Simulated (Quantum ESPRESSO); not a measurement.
Field gradients of Ba$_{2}$Br$_{2}$ClF from a PBE PAW density (pw.x of a modified build of Quantum ESPRESSO, JTH datasets) with the all-electron reconstruction of Petrilli and co-workers, 25 Ha, k-mesh 5×5×3 through Γ:

```yaml
crystal:
  lattice:
    - [4.74833, 0.00000, 0.00000]
    - [0.00000, 4.74833, 0.00000]
    - [0.00000, 0.00000, 8.05837]
  atoms:
    - { symbol: Ba, position: [0.00000, 0.50000, 0.78001] }
    - { symbol: Ba, position: [0.50000, 0.00000, 0.21999] }
    - { symbol: Br, position: [0.50000, 0.00000, 0.63857] }
    - { symbol: Br, position: [0.00000, 0.50000, 0.36143] }
    - { symbol: Cl, position: [0.50000, 0.50000, 0.00000] }
    - { symbol: F, position: [0.00000, 0.00000, 0.00000] }
```
The cell was made here from a computed Materials Project entry: one of 2 F replaced by Cl, cell and atoms relaxed (PBE without dispersion, pw.x of Quantum ESPRESSO, symmetry kept). The parent is BaBrF in P4/nmm; whether this form has been observed was not checked. The swapped cell is a model, not a known phase. Stability against distortions was not tested.

Vzz is the sum of three terms, each taken along its main axis: the smooth valence density, the ions (nucleus and frozen core) with the augmentation charges of all other spheres, and the all-electron minus smooth density in the atom's own sphere. The split hangs on the datasets.  Cores are frozen. Against all-electron runs on small test molecules, this scheme's |Vzz| missed by −5 % on Br, −3 to −9 % on Cl, −6 to +4 % (−29 % in KF) on F. Ba had no test against all-electron runs. Spin–orbit coupling is left out, a limit on Ba.

```
site             smooth valence density  ions and other spheres  own sphere  Vzz (a.u.)
---------------  ----------------------  ----------------------  ----------  ----------
Ba (atoms 1, 2)                   0.019                  -0.017  (withheld)  (withheld)
Br (atoms 3, 4)                  -0.061                   0.052  (withheld)  (withheld)
Cl (atom 5)                       0.071                  -0.058  (withheld)  (withheld)
F (atom 6)                        0.099                  -0.080  (withheld)  (withheld)
```

Q: What belongs in the gaps?

A: 
- Ba (atoms 1, 2), own sphere: 0.457
- Ba (atoms 1, 2), Vzz (a.u.): 0.459
- Br (atoms 3, 4), own sphere: -0.379
- Br (atoms 3, 4), Vzz (a.u.): -0.388
- Cl (atom 5), own sphere: 0.173
- Cl (atom 5), Vzz (a.u.): 0.186
- F (atom 6), own sphere: 0.100
- F (atom 6), Vzz (a.u.): 0.120
